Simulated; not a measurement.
Input and command of a calculation (plane waves; scalar-relativistic PAW potentials unless the input names others):

```yaml
crystal:
  lattice:
    - [0.0, 6.2802268793, 6.2802268793]
    - [6.2802268793, 0.0, 6.2802268793]
    - [6.2802268793, 6.2802268793, 0.0]
  atoms:
    - { symbol: K, position: [0.5, 0.5, 0.5] }
    - { symbol: Cs, position: [0.75, 0.75, 0.75] }
    - { symbol: Cs, position: [0.25, 0.25, 0.25] }
    - { symbol: As, position: [0.0, 0.0, 0.0] }
    - { symbol: I, position: [0.7704541147, 0.2295458853, 0.2295458853] }
    - { symbol: I, position: [0.2176036416, 0.241488129, 0.758511871] }
    - { symbol: I, position: [0.2295458853, 0.7704541147, 0.7704541147] }
    - { symbol: I, position: [0.241488129, 0.7823963584, 0.2176036416] }
    - { symbol: I, position: [0.758511871, 0.2176036416, 0.7823963584] }
    - { symbol: I, position: [0.7823963584, 0.758511871, 0.241488129] }
basis:
  ecutwfc: 420
kpoints:
  mp_grid: { grid: [0, 4, 4] }
hamiltonian:
  xc: pbe
scf:
  occupations: { method: gaussian, width: 0.05 }
  max_iter: 80
output:
  forces: true
  eigenvalues: true
  stress: true
```

```bash
dft run input.yaml --threads 2 --pin off --max-ram 5120MiB --backend cpu --events-out ev --progress --plain --runs-dir out
```

Q: What is wrong with this input?

A: The program refuses it, because of a mesh with a zero (kpoints.mp_grid.grid: [4, 4, 4] → [0, 4, 4]). With the sound run's settings it is accepted.

Abridged log:
```
Error: invalid value for `kpoints.mp_grid.grid`: each dimension must be in 1..=255
```